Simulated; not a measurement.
A distorted cell of ZrN (rock salt):

```xyz
4
Lattice="0.0000 4.5947 4.5947 2.2974 2.2974 4.5947 2.2974 2.2974 0.0000" Properties=species:S:1:pos:R:3 pbc="T T T"
N      0.0000     0.0000     0.0692
N      2.2974     4.5947     6.8229
Zr     2.2974     6.8921     7.0721
Zr     2.2974     4.5947     4.4147
```

Level of theory: PBE (plane waves to 420 eV, PAW, scalar-relativistic). k mesh 17×17×17 (Γ-centred), Fermi-Dirac smearing 0.05 eV. Compression counts positive. With partly filled bands, energies and forces of such displacements shift with the k mesh and the smearing. ZrN is run without spin polarisation. ZrN was relaxed with its symmetry unable to fall.

Q: Predict the force on every atom, in eV/Å.

A: 
| atom | Fx | Fy | Fz |
|---|---|---|---|
| N1 | 0.000 | 0.000 | -0.061 |
| N2 | 0.000 | 0.000 | 0.061 |
| Zr3 | 0.000 | 0.000 | -3.397 |
| Zr4 | 0.000 | 0.000 | 3.397 |

Q: Give the stress tensor in GPa and the pressure.

A: 
```
    0.2      0.0      0.0
    0.0      0.2      0.0
    0.0      0.0     13.2
```
The pressure, a third of the trace, is 4.5 GPa.

(A displaced cell: forces are minus the slopes of the energy, force constants its curvatures, and phonons follow from these.)
